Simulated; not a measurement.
Clean, relaxed (010) surface of TiAl2, space group Cmmm (No. 65) (top face towards +c; atoms held fixed, by place in the list: 1, 2, 3, 4):

```
CELL_PARAMETERS angstrom
3.93327 0.00000 0.00000
0.00000 4.00775 0.00000
0.00000 0.00000 25.35836
ATOMIC_POSITIONS crystal
Ti 0.50000 0.00000 0.33520
Al 0.00000 0.50000 0.34329
Al 0.50000 0.50000 0.41716
Ti 0.00000 0.00000 0.42525
Al 0.50000 0.00000 0.50130
Al 0.00000 0.50000 0.50115
Ti 0.00000 0.00000 0.57751
Al 0.50000 0.50000 0.58541
Al 0.00000 0.50000 0.66061
Ti 0.50000 0.00000 0.66128
```

Theory: DFT PBE, scalar-relativistic, plane waves, PAW. Plane waves to 420 eV, a k mesh through Γ of 7×7×1 on the computed 10-atom cell and Gaussian smearing (0.10 eV); no spin polarisation. A dipole correction removes the field between periodic images along c.

The adsorption energy is E(slab + adsorbate) − E(slab) − E(free adsorbate, spin-polarised where open-shell). With the adsorbate the cell is lengthened along c to keep the vacuum.

(1) Cu (atom) is put at the bridge (Ti-Al) at (0.25, 0.75) site, one adsorbate per 15.8 Å². What structure does it relax to?

Each end is the local minimum or symmetric point that its start leads to.

The adsorbed runs have no spin polarisation, so weakly bound open-shell ends lie too high.

Answers

(1) E_ads = -3.11 eV. Contacts: Cu–Al 2.58 Å, Cu–Ti 2.58 Å.

```yaml
crystal:
  lattice:
    - [3.93327, 0.00000, 0.00000]
    - [0.00000, 4.00775, 0.00000]
    - [0.00000, 0.00000, 27.35836]
  atoms:
    - { symbol: Ti, position: [0.50000, 0.00000, 0.31069] }
    - { symbol: Al, position: [0.00000, 0.50000, 0.31819] }
    - { symbol: Al, position: [0.50000, 0.50000, 0.38666] }
    - { symbol: Ti, position: [0.00000, 0.00000, 0.39416] }
    - { symbol: Al, position: [0.50004, 0.99996, 0.46434] }
    - { symbol: Al, position: [0.00003, 0.49996, 0.46443] }
    - { symbol: Ti, position: [0.00007, 0.99990, 0.53431] }
    - { symbol: Al, position: [0.50009, 0.49988, 0.54330] }
    - { symbol: Al, position: [0.00011, 0.49983, 0.61462] }
    - { symbol: Ti, position: [0.50011, 0.99984, 0.61273] }
    - { symbol: Cu, position: [0.00012, 0.99980, 0.67383] }
```

Wall times, where recorded: PBE single point, 37 s on one thread; PBE relaxation (4 runs, 10 to 11 atoms), 75 s to 9.1 min each on 2 threads; PBE cell relaxation (6 atoms), 4.3 min on one thread. They ran on various Arm Neoverse and Intel Xeon processors (where recorded). Launch command of the longest: `dft run input.yaml --threads 2 --pin off --max-ram 5120MiB --backend cpu --events-out ev --progress --plain --runs-dir out`. The times give a sense of scale, and aren't a controlled comparison. Some hosts were shared, so the times are rough. The program was a development build.
